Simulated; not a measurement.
Data sheet: CsVI3 (DFT)

CsVI₃:
```yaml
crystal:
  lattice:
    - [8.24052, 0.00000, 0.00000]
    - [-4.12026, 7.13650, 0.00000]
    - [0.00000, 0.00000, 6.81530]
  atoms:
    - { symbol: Cs, position: [0.66667, 0.33333, 0.75000] }
    - { symbol: Cs, position: [0.33333, 0.66667, 0.25000] }
    - { symbol: V, position: [0.00000, 0.00000, 0.50000] }
    - { symbol: V, position: [0.00000, 0.00000, 0.00000] }
    - { symbol: I, position: [0.67824, 0.83912, 0.75000] }
    - { symbol: I, position: [0.32176, 0.16088, 0.25000] }
    - { symbol: I, position: [0.83912, 0.67824, 0.25000] }
    - { symbol: I, position: [0.16088, 0.32176, 0.75000] }
    - { symbol: I, position: [0.16088, 0.83912, 0.75000] }
    - { symbol: I, position: [0.83912, 0.16088, 0.25000] }
```
The run is spin-polarised; directions of the spins, atom by atom: 0 0 ↑ ↓ 0 0 0 0 0 0.

Space group P6_3/mmc (No. 194); conventional cell a = b = 8.2405 Å, c = 6.8153 Å, α = β = 90.00°, γ = 120.00°.

Method: r²SCAN (plane waves, PAW). The cell and atoms are relaxed at this level. Other levels are named where they apply.

**Cell and energy**

```json
{
 "volume_per_atom": "40.08 Å³",
 "density": "4.68 g/cm³",
 "Formation energy from the elements (no fitted shifts)": "-1.27 eV/atom"
}
```

**Electronic structure**

```json
{
  "band_gap": "2.18 eV (indirect)",
  "valence_band_maximum": "at H",
  "conduction_band_minimum": "off the standard path, at k = (0.000, 0.490, 0.302) in fractions of the reciprocal vectors",
  "smallest_direct_gap_on_the_standard_path": "2.20 eV",
  "hole_effective_mass": "1.5, 7.7, 7.7 mₑ (principal values)"
}
```

**Magnetism**

```json
{
  "magnetic_order": "antiferromagnetic",
  "net_moment": "0.00 μB per atom"
}
```

**Mechanics**

```json
{
  "Bulk modulus (Birch–Murnaghan fit)": "13.0 GPa",
  "Pressure derivative B′": "6.7"
}
```

**Charges**

```json
{
  "bader_charges": "Cs +0.86, V +1.20, I -0.69 e"
}
```

The workflow started from a Materials Project entry (that database holds measured and hypothetical structures alike); the Crystallography Open Database files this formula in space group No. 194, but the cells were not matched. Its standing as an ambient phase is unchecked. Symmetry was held in the r²SCAN relaxation, as lowered by the spin order; whether a distortion lowers the energy is not shown. The final state is antiferromagnetic, chosen from 4 collinear starts compared on coarse meshes (ties went to the first, and starts can fall back to one state), not a proven ground state. Other orbital occupations within this spin state were not tried. No Hubbard U is applied. Point labels and valley counts follow the cell and symmetry of the run, lower than the named group. The references are the lowest solids computed at this level, not always the standard phases. Scalar-relativistic: spin–orbit coupling is off unless named, which matters more the heavier the elements.

Potentials: the later of the program's two PAW sets.
